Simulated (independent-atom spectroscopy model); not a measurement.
Computed as the mass-weighted sum of elemental attenuation coefficients from the Elam tables. Densities come from database cells, mostly DFT-relaxed, and some compounds are hypothetical. Photon energy 10 keV.

Task: Order these materials by μ/ρ (cm²/g), smallest first.
A. Er₅Pt₃ (12.786 g/cm³)
B. NdCu₂Ge₂ (7.949 g/cm³)
C. K₃TiF₆ (2.541 g/cm³)
D. PrAlCu (6.165 g/cm³)

Result: C (55.56), B (158.6), D (196.9), A (230.7).
